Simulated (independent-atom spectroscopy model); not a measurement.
## X-ray reflectivity of In₂O₃ / Si

Calculated: specular X-ray reflectivity by Parratt recursion with Névot-Croce roughness and Henke factors; no beam divergence or background; θ is the grazing angle of incidence, not 2θ. Photon energy 17479.3 eV; layers from the top.

```
layer  density (g/cm³)  thickness (nm)  roughness of its top (nm)
In₂O₃             6.83            5.61                        0.4
   Si             2.33       substrate                       0.65
```

```
θ (°)  log₁₀ R
  0.1    -0.02
 0.15    -0.47
  0.2    -0.87
 0.25    -1.35
  0.3    -1.93
 0.35    -2.70
  0.4    -3.42
 0.45    -3.19
  0.5    -3.08
 0.55    -3.17
  0.6    -3.41
 0.65    -3.77
  0.7    -4.23
 0.75    -4.52
  0.8    -4.48
 0.85    -4.44
  0.9    -4.52
 0.95    -4.70
    1    -4.96
 1.05    -5.24
  1.1    -5.44
 1.15    -5.53
  1.2    -5.59
 1.25    -5.70
  1.3    -5.86
 1.35    -6.06
  1.4    -6.25
 1.45    -6.42
  1.5    -6.57
 1.55    -6.70
  1.6    -6.84
 1.65    -7.01
  1.7    -7.18
 1.75    -7.36
  1.8    -7.53
 1.85    -7.69
  1.9    -7.86
 1.95    -8.03
    2    -8.20
 2.05    -8.38
```

The reflectivity stays below one half from 0.15° on. Away from its ends the grid shows 2 minima deeper than 0.02 in log₁₀ R, and log₁₀ R is -8.4 at 2.05°.
